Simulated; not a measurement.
### Question
MoPt$_{2}$ in space group Immm (No. 71; Mo on 2a, Pt on 4i) is relaxed with PBE in a plane-wave PAW code. What lattice parameters of the conventional cell result?

### Answer
a = 2.778 Å, b = 3.975 Å, c = 8.361 Å.

### Question
Give the free coordinates with the occupied sites.

### Answer
In one choice of origin and axes:

```tsv
atom	site	symmetry	x	y	z
Mo	2a	mmm	0.0000	0.0000	0.0000
Pt	4i	mm2	0.0000	0.0000	0.3368
```

The workflow started from a Materials Project entry (that database holds measured and hypothetical structures alike); the Crystallography Open Database files this formula in space group No. 71, but the cells were not matched. Whether it is the stable phase at ambient conditions was not checked. The cell was relaxed with PBE under the symmetry of its start; of distortions, only those at the zone centre were tested. No spin polarisation was allowed. Axis ratios of metals converge slowly with the k-mesh, so a and c are less sure than the volume. Spin–orbit coupling is left out wherever it is not named.

Potentials: the later of the program's two PAW sets.
